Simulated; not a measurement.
Input:

Input:
```yaml
crystal:
  lattice:
    - [0.0, 2.6276685851, 2.6276685851]
    - [2.6276685851, 0.0, 2.6276685851]
    - [2.6276685851, 2.6276685851, 0.0]
  atoms:
    - { symbol: Ta, position: [0.0, 0.0, 0.0] }
    - { symbol: Al, position: [0.5, 0.5, 0.5] }
kpoints:
  mp_grid: { grid: [28, 28, 28] }
hamiltonian:
  xc: r2scan
  pseudopotentials: { paw: { folder: ./paw }, kind: paw }
scf:
  occupations: { method: fermi_dirac, width: 0.1 }
elastic: { mode: relaxed_ion, stencil: two_point, amplitude: 0.005, f_tol: 0.0005 }
```

Output (shortened):

```
Pseudopotential: Ta, paw, valence charge 13
Pseudopotential: Al, paw, valence charge 3
Functional definition: r2SCAN
Crystal: 2 atoms, lattice volume = 36.286 Å³
Basis set: ecut = 500 eV, 941 PW (Γ), exchange–correlation on 120×120×120 points (64 copies of the dense FFT grid, shifted against one another)
Bands: 12, of which v1, the nominal top of the filled ones, is band 8 counted from 1 (7 counted from 0)
Symmetry: 48 space group operations
Space group: Fm-3m (ITA 225), of the structure as read, at distance tolerance 3.3e-5 Å
k-points: 624 of 21952
the search or the solves at the SCF's close seem to have found levels that the self-consistency loop had missed (the run counts 1) …
SCF 1 converged in 10 iterations: F = -10484.605326 eV  dr2 = 1.54e-15
Crystal: 2 atoms, lattice volume = 36.286 Å³
SCF 2 converged in 2 iterations: F = -10484.605326 eV  dr2 = 1.19e-16
Crystal: 2 atoms, lattice volume = 36.105 Å³
Basis set: ecut = 500 eV, 925 PW (Γ), exchange–correlation on 120×120×120 points (64 copies of the dense FFT grid, shifted against one another)
Symmetry: 16 space group operations
k-points: 1639 of 21952
SCF 3 converged in 8 iterations: F = -10484.604324 eV  dr2 = 3.33e-14
Crystal: 2 atoms, lattice volume = 36.468 Å³
SCF 4 converged in 6 iterations: F = -10484.604431 eV  dr2 = 3.19e-14
Crystal: 2 atoms, lattice volume = 36.286 Å³
Symmetry: 8 space group operations
k-points: 3060 of 21952
SCF 5 converged in 9 iterations: F = -10484.605338 eV  dr2 = 9.69e-15
Crystal: 2 atoms, lattice volume = 36.286 Å³
SCF 6 converged in 6 iterations: F = -10484.605338 eV  dr2 = 7.94e-15
SCF converged after 2 iterations
Free energy (F): -10484.605326 eV
Harris-Foulkes:  -10484.605326 eV  (|F-HF|=3.64e-12)
Internal energy: -10484.583085 eV  (E = F + TS)
E sigma→0 (E₀):  -10484.594206 eV
Entropy (-TS):   -0.022242 eV (-11.121 meV/atom)
Fermi energy:    12.432819 eV
--- Per-component energies (eV) ---
  E_band       = -180.334160
  E_kinetic    = 417.093663
  E_local      = -823.736585  (includes V_loc(G=0)·N_el)
  E_nonlocal   = 0.404052
  E_hartree    = 304.943978
  E_xc         = -339.684910
  E_vxc        = -290.093540  (∫ρ·V_xc dr)
  E_paw        = -8808.271504  (= ΣΔE_a)
  E_vpaw       = -108.135071  (= ΣTr[D̂ρ^β])
  E_aug_tail   = 0.000043  (compensation charges beyond the density's cutoff)
  E_vtau       = 14.245323  (kinetic-family band-sum trace: ∫τ·v_τ [+ j·A + Jᵃ·Aᵃ] dr)
  E_ewald      = -1234.515176
  E_core_change = -0.816646  (= ΣΔE_core)
  E_smearing   = -0.022242  (= −TS)
  E_closure    = 0.000000  (closes the sum)
  Σ components = -10484.605326   (vs F -10484.605326, Δ=0.00e0)
--- Forces (eV/Å), atoms counted from 1 ---
  atom   1  Ta     0.00000000     0.00000000     0.00000000
  atom   2  Al     0.00000000     0.00000000     0.00000000
  max |Σ_I F_I| component: 0.0 eV/Å
--- Stress (GPa, compression-positive) ---
        0.033276       0.000000       0.000000
        0.000000       0.033276       0.000000
        0.000000       0.000000       0.033276
  P = ⅓ Tr σ = 0.0333 GPa (0.333 kbar)
--- Band table (eV; the first three rows and the last of 624) ---
  k-point 0: bands = ["-57.3517", "-23.1663", "-23.1663", "-23.1663", "2.7501", "11.9815", "11.9815", "11.9815", "12.4535", "12.4535", "18.0103", "18.0103"]
  k-point 1: bands = ["-57.3516", "-23.1680", "-23.1666", "-23.1666", "2.7775", "11.9428", "11.9926", "11.9926", "12.4295", "12.4295", "17.9631", "18.0738"]
  k-point 2: bands = ["-57.3514", "-23.1728", "-23.1673", "-23.1673", "2.8595", "11.8294", "12.0100", "12.0100", "12.3787", "12.3787", "17.8282", "18.2581"]
  k-point 623: bands = ["-57.3458", "-23.2490", "-23.2490", "-23.2167", "7.2205", "9.6739", "9.6739", "10.2723", "14.2587", "15.4182", "15.4182", "15.5471"]
--- Elastic constants: 2 strain directions × 2 members + reference (group order 48) ---
  dense FFT box of the reference and of every strained cell: 30×30×30
  strains applied: 11, 23; error gains: componentwise 1.00 (the most a stress slope's error grows in a printed constant), spectral 1.73 (1 for all six strains …
  C = ∂σ_k/∂η_j (tension-positive GPa; Voigt order 11 22 33 23 13 12):
       335.298     25.220     25.220      0.000      0.000      0.000
        25.220    335.298     25.220      0.000      0.000      0.000
        25.220     25.220    335.298      0.000      0.000      0.000
         0.000      0.000      0.000     -4.108      0.000      0.000
         0.000      0.000      0.000      0.000     -4.108      0.000
         0.000      0.000      0.000      0.000      0.000     -4.108
  reference stress σ⁰ (GPa):     -0.033     -0.033     -0.033      0.000      0.000      0.000
  moduli (Voigt/Reuss/Hill, GPa): K = 128.58/128.58/128.58   G = 59.55/-6.97/26.29   E = 73.84   ν = 0.404
  mechanically stable: NO (min eigenvalue of sym C = -4.11 GPa)
  strain η (Voigt 11):  stress-route row diagonal C_11 = 335.30 GPa, energy-path curvature d²(F+E_count+ΔE)/dδ²/Ω₀ = 335.25 GPa
         δ    σ_11 (GPa)             F (eV)   n_scf  n_hpsi   n_pw
    -5.000e-3      -1.7523      -10484.6043240       8  405721    934   relax 0 steps, max|allowed force component| 0.0 eV/Å
     5.000e-3       1.6006      -10484.6044314       6  337921    946   relax 0 steps, max|allowed force component| 0.0 eV/Å
  strain η (Voigt 23):  stress-route row diagonal C_44 = -4.11 GPa, energy-path curvature d²(F+E_count+ΔE)/dδ²/Ω₀ = -4.09 GPa
         δ    σ_23 (GPa)             F (eV)   n_scf  n_hpsi   n_pw
    -5.000e-3       0.0205      -10484.6053383       9  787884    941   relax 0 steps, max|allowed force component| 0.0 eV/Å
     5.000e-3      -0.0205      -10484.6053383       6  661124    941   relax 0 steps, max|allowed force component| 0.0 eV/Å
```

Cost: around 7 core-minutes (rough) on shared cores.

The start of the workflow was typed in or built on a structure type; neither database checked (COD, Materials Project) lists it. The cell was relaxed with r²SCAN under the symmetry of its start. At this level and on this mesh the phase is mechanically unstable, through a slightly negative C₄₄, so the Hill shear modulus, Young's modulus and Poisson's ratio printed above have no physical meaning. The run is not spin-polarised. Its formation energy is positive at this level, so this hypothetical rocksalt cell is also unstable against separation into the elements. As this level gives no gap, shear constants depend on the k-mesh and smearing (Fermi–Dirac, 0.1 eV here). Scalar-relativistic: spin–orbit coupling is off unless named, which matters more the heavier the elements.

Potentials: the earlier of the program's two PAW sets. The files were generated under PBE; for other functionals the program regenerates the frozen cores, and for LDA and PBEsol the local potential too.

The program is a plane-wave DFT code.
